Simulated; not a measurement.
A starting guess for Hf:

```yaml
crystal:
  lattice:
    - [3.20000, 0.00000, 0.00000]
    - [-1.60000, 2.77128, 0.00000]
    - [0.00000, 0.00000, 5.06240]
  atoms:
    - { symbol: Hf, position: [0.33333, 0.66667, 0.75000] }
    - { symbol: Hf, position: [0.66667, 0.33333, 0.25000] }
```

**Question.** What pressure does LDA in a plane-wave PAW code find here?

**Answer.** -7.9 GPa.

**Question.** Cell and atoms are relaxed under the start's symmetry. What changes?

**Answer.** The volume shrinks by 7.2 % and the energy changes by -42 meV/atom; space group P6_3/mmc. Structure at the end of this first relaxation, on a 12×12×7 k-mesh:
```yaml
crystal:
  lattice:
    - [3.12024, 0.00000, 0.00000]
    - [-1.56012, 2.70221, 0.00000]
    - [0.00000, 0.00000, 4.94322]
  atoms:
    - { symbol: Hf, position: [0.33333, 0.66667, 0.75000] }
    - { symbol: Hf, position: [0.66667, 0.33333, 0.25000] }
```

The cell was relaxed with LDA under the symmetry of its start. The run is not spin-polarised. Scalar-relativistic: spin–orbit coupling is off unless named, which matters more the heavier the elements.

Potentials: the earlier of the program's two PAW sets. The files were generated under PBE; for other functionals the program regenerates the frozen cores, and for LDA and PBEsol the local potential too.
